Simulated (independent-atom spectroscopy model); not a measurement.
Li₂MoF₆: electron backscattering and penetration

Material: Li₂MoF₆, density 3.798 g/cm³ (from a DFT-relaxed cell). Monte Carlo simulation with 6000 electron tracks, free-atom Dirac elastic cross sections and the Joy-Luo stopping power; no straggling, secondaries or channelling.

Beam tilt 30° from the normal.

| beam (keV) | backscatter coefficient | mean exit energy / beam energy | depth holding 99 % of tracks (nm) | median deposition depth (nm) | radius holding 90 % of exits (nm) |
| --- | --- | --- | --- | --- | --- |
| 2 | 0.25 | 0.66 | 55 | 18 | 31 |
| 10 | 0.26 | 0.68 | 720 | 230 | 430 |
| 30 | 0.27 | 0.68 | 4700 | 1500 | 2900 |

Run: 0.96 s of CPU time on 1 thread of Intel(R) Xeon(R) Processor @ 2.60GHz (shared host), peak memory 0.87 GiB.
